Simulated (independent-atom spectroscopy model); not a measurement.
**Electron mean free paths of Yb₃Ge₅**

Material: Yb₃Ge₅, density 8.14 g/cm³ (from a DFT-relaxed cell). Calculated: TPP-2M for λ, Dirac partial waves of free atoms for elastic scattering, and the effective attenuation length L = λ(1 − 0.738 ω), ω being the single-scattering albedo. The TPP-2M gap parameter is set to 0, which shortens the paths if the solid is an insulator. Both formulas are extrapolated above 2 keV.

TPP-2M valence count per formula unit: 44; free-electron plasmon energy 18.4 eV.

```
energy (eV)  inelastic λ (nm)  elastic (nm)  transport (nm)  albedo  attenuation length (nm)
        100             0.512         0.341            1.55   0.248                    0.419
        307             0.862         0.564            1.96   0.305                    0.668
        700              1.50         0.856            3.35   0.310                     1.16
       1000              1.95          1.03            4.74   0.292                     1.53
       1200              2.24          1.14            5.81   0.278                     1.78
       2810              4.37          1.83            16.5   0.210                     3.70
       5000              7.00          2.56            36.4   0.161                     6.17
       8000              10.4          3.43            72.5   0.125                     9.40
```
